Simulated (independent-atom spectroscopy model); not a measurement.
**Photoelectron survey of PdSe₂O₅**

Material: PdSe₂O₅, density 4.931 g/cm³ (from a cell in the Crystallography Open Database). Peak areas are calculated for a homogeneous solid (computed cross sections, dipole angular factors, TPP-2M paths, tabulated binding energies of the elements, no chemical shifts). The TPP-2M gap parameter is set to 0, which shortens the paths if the solid is an insulator. At this photon energy non-dipole terms are ignored and TPP-2M is extrapolated. Listed are full shells bound by more than 14 eV, with kinetic energy above 150 eV and area above 1 % of the strongest (a doublet is listed only if both partners pass the cuts on binding and kinetic energy, and then whole if its stronger partner passes 1 %); Auger lines and the 2s levels of N, O and F are left out, and shallow levels are bands in real solids.

Input settings:

```yaml
task: "xps"
elements: ["Pd", "Se", "O"]
counts: [1, 2, 5]
density: 4.931   # g/cm^3
photon_energy: 9251.7   # eV
source_analyser_angle: 45   # deg
valence_electrons: 52
tpp_gap_parameter: 0.0   # eV
```

Conditions: photon energy 9251.7 eV, 45° between source and analyser.

```
binding energy (eV)  assignment  relative intensity
               50.9    Pd 4p3/2                 3.5
               55.7    Pd 4p1/2                 2.1
               87.1       Pd 4s                 3.5
              160.7    Se 3p3/2                 9.8
              166.5    Se 3p1/2                 5.5
              229.6       Se 3s                13.7
              335.2    Pd 3d5/2                 4.2
              340.5    Pd 3d3/2                 3.0
              532.0        O 1s                13.2
              532.3    Pd 3p3/2                21.4
              559.9    Pd 3p1/2                12.3
              671.6       Pd 3s                17.9
             1433.9    Se 2p3/2                61.3
             1474.3    Se 2p1/2                34.0
             1652.0       Se 2s                75.6
             3173.0    Pd 2p3/2               100.0
             3330.0    Pd 2p1/2                57.0
             3604.0       Pd 2s                66.1
```
